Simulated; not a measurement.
Phonons of a relaxed structure of TiC by density-functional perturbation theory (low response-accuracy setting, no LO–TO term) at Γ and zone-boundary points with q components 0 or ½ of the primitive reciprocal vectors. All values below come from r2SCAN (plane waves to 500 eV, PAW, scalar-relativistic). Γ-centred k-mesh 14×14×14, Fermi–Dirac smearing 0.05 eV. The values are rounded to 5 cm⁻¹; in metals and narrow-gap cells they move by 10 % and more with mesh and smearing.

```yaml
crystal:
  lattice:
    - [0.00000, 2.16390, 2.16390]
    - [2.16390, 0.00000, 2.16390]
    - [2.16390, 2.16390, 0.00000]
  atoms:
    - { symbol: C, position: [0.00000, 0.00000, 0.00000] }
    - { symbol: Ti, position: [0.50000, 0.50000, 0.50000] }
```

Space group Fm-3m (No. 225), rock salt type.

Question: Is this structure dynamically stable at those wavevectors?

Answer: No instability shows at these points (nothing beyond 15i cm⁻¹, the threshold used here). Other wavevectors were not sampled, so this does not prove stability.

Question: Give the phonon wavenumbers.

Answer: 
```tsv
q	wavenumbers (cm⁻¹; i marks imaginary)
Γ	0 (×3), 515 (×3)
L (½, 0, 0)	255 (×2), 465, 575 (×2), 745
X (½, ½, 0)	290 (×2), 360, 520 (×2), 610
```

No spin polarisation in the result.
